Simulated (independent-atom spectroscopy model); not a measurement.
# Ion backscattering of EuIn₂Rh

Material: EuIn₂Rh, density 8.734 g/cm³ (from a DFT-relaxed cell). Calculated for a thin film: kinematic factor at the mean atomic weight, Rutherford cross section in the laboratory frame with L'Ecuyer screening, area = atoms × cross section. Energy loss, isotope splitting and nuclear resonances are left out, resolution is ideal, and atoms about as light as the ion give no peak.

Conditions: 3 MeV ⁷Li ions, scattering angle 160°.

```
energy (keV)  assignment  relative intensity  kinematic factor  cross section (b/sr)
        2302          Rh                42.1            0.7673                  2.74
        2366          In               100.0            0.7887                  3.25
        2508          Eu                82.6            0.8359                  5.38
```

Q: How do the shares of the listed intensity compare with the atomic fractions?

A: In: 44.5 % of the intensity, 50.0 % of the atoms; Eu: 36.8 % of the intensity, 25.0 % of the atoms; Rh: 18.7 % of the intensity, 25.0 % of the atoms. The Rutherford cross section grows roughly as Z².
